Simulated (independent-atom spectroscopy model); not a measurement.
Simulated: angle-resolved photoelectron peak ratio of a uniform film on a substrate, with effective attenuation lengths from TPP-2M inelastic mean free paths (nominal band gaps) corrected for elastic scattering by the single-scattering albedo, Dirac-Hartree-Slater cross sections, magic-angle geometry in the dipole approximation. Angles are from the surface normal. Film WS₂ (7.04 g/cm³) on SiC (3.21 g/cm³), photon energy 1486.7 eV, peaks W 4d5/2 (film) and C 1s (substrate).

Attenuation lengths: 1.84 nm for the film peak in the film, 1.79 nm for the substrate peak in the film and 2.32 nm in the substrate.

**Question.** The model is R = R∞·[1 − exp(−d/(L_f cos θ))]/exp(−d/(L_s cos θ)), with L_f and L_s the lengths of the film and substrate peaks in the film, and R∞ = 2.741 the ratio of the two bulk signals. How thick is the film?

| emission angle (°) | film/substrate ratio |
| --- | --- |
| 0 | 14.4 |
| 10 | 14.9 |
| 20 | 16.5 |
| 30 | 20.0 |
| 40 | 27.3 |
| 45 | 34.0 |
| 50 | 45.0 |
| 55 | 64.7 |

**Answer.** d = 3.3 nm. At normal emission 1 − exp(−d/L_f) = 0.833 and exp(−d/L_s) = 0.159, which gives R ≈ 14.4.
